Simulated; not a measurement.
AcSe (WC-type structure)

The computed numbers are results of PBEsol, scalar-relativistic (no spin polarisation) in a plane-wave PAW code at 600 eV, Γ-centred 8×8×8 mesh, 0.05 eV Gaussian smearing; PAW files: the program's generated set soft_2.

Space group P-6m2 (No. 187). a = 4.155 Å, b = 4.155 Å, c = 4.110 Å, α = 90.00°, β = 90.00°, γ = 120.00°
| atom | site | symmetry | x | y | z |
| --- | --- | --- | --- | --- | --- |
| Ac | 1a | -6m2 | 0.0000 | 0.0000 | 0.0000 |
| Se | 1f | -6m2 | 0.6667 | 0.3333 | 0.5000 |

The cell came from substitution into a structure type; whether the compound takes it is for experiment to say.

The cell above was scaled in volume, and shape and atoms were relaxed at each volume within its symmetry. Energies are counted from the cell above.

```tsv
V (Å³/atom)	ΔE (meV/atom)	P from the stress (GPa)
29.491	9.56	2.60
30.105	2.28	1.22
30.719	0.00	0.00
31.334	2.26	-1.14
31.948	8.62	-2.17
```

Task: Do the energies and the pressures agree? Compare −ΔE/ΔV between neighbouring points (1 meV/Å³ = 0.1602 GPa) with the mean of their pressures.

Result: 
```tsv
interval (Å³/atom)	−ΔE/ΔV (GPa)	mean P (GPa)
29.49 to 30.10	1.9	1.9
30.10 to 30.72	0.6	0.6
30.72 to 31.33	-0.6	-0.6
31.33 to 31.95	-1.7	-1.7
```
They differ by 0.02 GPa at most.

Task: What do the two routes give for V0, B0 and B0′?

Result: A third-order Birch–Murnaghan fit of the energies: V0 = 30.71 Å³/atom, B0 = 59 GPa, B0′ = 4.0. A polynomial of P in ln V, with B = −dP/d ln V at P = 0: V0 = 30.71 Å³/atom, B0 = 59 GPa, B0′ = 3.8.

B0·V0 = 59.1 GPa × 30.71 Å³ = 11.33 eV/atom sets the scale: near the minimum ΔE ≈ ½ B0 V0 x², with x = V/V0 − 1, and a pressure of 0.6 GPa squeezes the volume by about 1 %. At the ends of the curve: x = −4.0 % predicts 8.9 meV/atom and the run gives 9.6; x = +4.0 % predicts 9.2 meV/atom and the run gives 8.6. The lopsidedness is anharmonic: atoms resist being pushed together more than being pulled apart.

Spin–orbit coupling, which matters for such heavy elements, is left out. The cell is a metal with an odd number of electrons, and spin polarisation wasn't tried.

Wall-clock times with 2 atoms in the input, where recorded: PBEsol fixed-volume relaxation (4 runs), 10 to 12 s each; PBEsol single point, 17 s. They ran on 4 threads of Arm Neoverse V2. Launch command: `dft run input.yaml --threads 4 --pin off --max-ram 4096MiB --backend cpu --events-out ev --progress --plain --runs-dir out`. Each time covers all that its run computed. The hosts were shared with other jobs. The program was a development build.
